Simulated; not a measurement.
A supercell of diamond-type silicon with one Si atom replaced by As (AsSi$_{31}$), before relaxation:

```
CELL_PARAMETERS angstrom
     -5.47000     5.47000     5.47000
      5.47000    -5.47000     5.47000
      5.47000     5.47000    -5.47000
ATOMIC_POSITIONS crystal
  As 0.00000 0.00000 0.00000
  Si 0.50000 0.50000 0.00000
  Si 0.50000 0.00000 0.50000
  Si 0.00000 0.50000 0.50000
  Si 0.25000 0.00000 0.50000
  Si 0.75000 0.50000 0.50000
  Si 0.75000 0.00000 0.00000
  Si 0.25000 0.50000 0.00000
  Si 0.00000 0.75000 0.25000
  Si 0.50000 0.25000 0.25000
  Si 0.50000 0.75000 0.75000
  Si 0.00000 0.25000 0.75000
  Si 0.25000 0.25000 0.25000
  Si 0.75000 0.75000 0.25000
  Si 0.75000 0.25000 0.75000
  Si 0.25000 0.75000 0.75000
  Si 0.75000 0.00000 0.25000
  Si 0.25000 0.50000 0.25000
  Si 0.25000 0.00000 0.75000
  Si 0.75000 0.50000 0.75000
  Si 0.50000 0.50000 0.75000
  Si 0.00000 0.00000 0.75000
  Si 0.00000 0.50000 0.25000
  Si 0.50000 0.00000 0.25000
  Si 0.25000 0.25000 0.50000
  Si 0.75000 0.75000 0.50000
  Si 0.75000 0.25000 0.00000
  Si 0.25000 0.75000 0.00000
  Si 0.00000 0.25000 0.50000
  Si 0.50000 0.75000 0.50000
  Si 0.50000 0.25000 0.00000
  Si 0.00000 0.75000 0.00000
```

Q: What pressure and largest force component does PBE in a plane-wave PAW code find here?

A: 0.0 GPa and 0.50 eV/Å.

Q: Cell and atoms are relaxed under the start's symmetry. What changes?

A: The volume grows by 0.1 % and the energy changes by -4 meV/atom; space group I-43m. Structure at the end of this first relaxation, on a 5×5×5 k-mesh:
```
CELL_PARAMETERS angstrom
     -5.47127     5.47127     5.47127
      5.47127    -5.47127     5.47127
      5.47127     5.47127    -5.47127
ATOMIC_POSITIONS crystal
  As 0.00000 0.00000 0.00000
  Si 0.50000 0.50000 0.00000
  Si 0.50000 0.00000 0.50000
  Si 0.00000 0.50000 0.50000
  Si 0.25013 0.00000 0.50033
  Si 0.74981 0.49967 0.49967
  Si 0.74192 0.00000 0.00000
  Si 0.25013 0.50033 0.00000
  Si 0.00000 0.75075 0.25216
  Si 0.50141 0.24925 0.24925
  Si 0.49859 0.74784 0.74784
  Si 0.00000 0.25216 0.75075
  Si 0.25808 0.25808 0.25808
  Si 0.74987 0.74987 0.25019
  Si 0.74987 0.25019 0.74987
  Si 0.25019 0.74987 0.74987
  Si 0.75075 0.00000 0.25216
  Si 0.24925 0.50141 0.24925
  Si 0.25216 0.00000 0.75075
  Si 0.74784 0.49859 0.74784
  Si 0.49967 0.49967 0.74981
  Si 0.00000 0.00000 0.74192
  Si 0.00000 0.50033 0.25013
  Si 0.50033 0.00000 0.25013
  Si 0.24925 0.24925 0.50141
  Si 0.74784 0.74784 0.49859
  Si 0.75075 0.25216 0.00000
  Si 0.25216 0.75075 0.00000
  Si 0.00000 0.25013 0.50033
  Si 0.49967 0.74981 0.49967
  Si 0.50033 0.25013 0.00000
  Si 0.00000 0.74192 0.00000
```

The cell is a periodic model of arsenic-doped silicon, not a compound of its own. The PBE relaxation kept the symmetry of its start; its stability against distortions is not shown here.

Potentials: the later of the program's two PAW sets.
